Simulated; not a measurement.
NaAuO$_{2}$:
```yaml
crystal:
  lattice:
    - [1.71052, -5.52616, 0.00000]
    - [1.71052, 5.52616, 0.00000]
    - [0.00000, 0.00000, 5.82619]
  atoms:
    - { symbol: Na, position: [0.28245, 0.71755, 0.25000] }
    - { symbol: Na, position: [0.71755, 0.28245, 0.75000] }
    - { symbol: Au, position: [0.99639, 0.00361, 0.75000] }
    - { symbol: Au, position: [0.00361, 0.99639, 0.25000] }
    - { symbol: O, position: [0.87807, 0.12193, 0.49266] }
    - { symbol: O, position: [0.12193, 0.87807, 0.50734] }
    - { symbol: O, position: [0.12193, 0.87807, 0.99266] }
    - { symbol: O, position: [0.87807, 0.12193, 0.00734] }
```

This is the LDA-relaxed structure. x, y and z are the axes in which the lattice vectors are written.

All from DFT-LDA with PAW potentials, unless another level is named. Estimate the static dielectric constant ε0 (ions relaxed, cell fixed).

5.64 (xx), 6.16 (yy), 10.9 (zz).

Give the electronic dielectric constant ε∞ (DFPT).

3.24 (xx), 3.64 (yy), 6.14 (zz).

Space group Cmcm. The workflow started from a Materials Project entry (that database holds measured and hypothetical structures alike); the Crystallography Open Database copy checked does not list it. Whether it is the stable phase at ambient conditions was not checked. Symmetry was held in the LDA relaxation; phonons on a q-mesh show no instability. Spin–orbit coupling is left out wherever it is not named.

Potentials: the later of the program's two PAW sets.
